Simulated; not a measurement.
Simulated. Plane-wave DFT: natural occupations of the f shells on orthogonalised atomic orbitals at the end of the run, rising, by spin; atoms or cell relaxed as the task says.

```
cell
1.0
     5.1288   -2.9323    0.0000
     5.1288    2.9323    0.0000
    -2.0588    0.0000    8.0432
Eu In Pt
4 2 4
Direct
  0.2050 0.4993 0.3518
  0.5007 0.7950 0.1482
  0.7950 0.5007 0.6482
  0.4993 0.2050 0.8518
  0.8502 0.1498 0.2500
  0.1498 0.8502 0.7500
  0.9999 0.2744 0.0018
  0.7256 0.0001 0.4982
  0.0001 0.7256 0.9982
  0.2744 0.9999 0.5018
```

Starting moments (μB): Eu number 1 7.38, Eu number 2 7.38, Eu number 3 7.38, Eu number 4 7.38; others 0.

| quantity | value |
| --- | --- |
| cell charge | 0 e |
| spin | collinear |
| scf start | atoms |
| lower state search | off |
| functional | PBE |
| wave cutoff | 420 eV |
| k mesh | 6, 6, 4 |
| k shift | 0, 0, 0 mesh steps |
| gaussian smearing | 0.05 eV |
| task | relax cell and atoms |

**Question.** How are the f shells occupied at the end?

**Answer.** 

| shell atom | shell element | shell spin | shell occupation 1 (e) | shell occupation 2 (e) | shell occupation 3 (e) | shell occupation 4 (e) | shell occupation 5 (e) | shell occupation 6 (e) | shell occupation 7 (e) |
| --- | --- | --- | --- | --- | --- | --- | --- | --- | --- |
| 1 | Eu | up | 0.95 | 0.96 | 0.96 | 0.97 | 0.97 | 0.98 | 0.98 |
| 1 | Eu | down | 0 | 0 | 0 | 0 | 0.01 | 0.01 | 0.01 |
| 2 | Eu | up | 0.95 | 0.96 | 0.96 | 0.97 | 0.97 | 0.98 | 0.98 |
| 2 | Eu | down | 0 | 0 | 0 | 0 | 0.01 | 0.01 | 0.01 |
| 3 | Eu | up | 0.95 | 0.96 | 0.96 | 0.97 | 0.97 | 0.98 | 0.98 |
| 3 | Eu | down | 0 | 0 | 0 | 0 | 0.01 | 0.01 | 0.01 |
| 4 | Eu | up | 0.95 | 0.96 | 0.96 | 0.97 | 0.97 | 0.98 | 0.98 |
| 4 | Eu | down | 0 | 0 | 0 | 0 | 0.01 | 0.01 | 0.01 |

Caveats: 4f shell without a U, which puts 4f levels too near the Fermi level; occupations loosely converged; open f or d shells may hold a state above the lowest.

Run time: the PBE cell relaxation behind this (10 atoms in its input) took 3 min of wall time on 8 threads of Arm Neoverse V1, with a peak memory of 2.6 GiB. Command: `dft run input.yaml --threads 8 --pin off --max-ram 14336MiB --backend cpu --events-out ev --progress --plain --runs-dir out`. The host was shared, and the program was a development build.
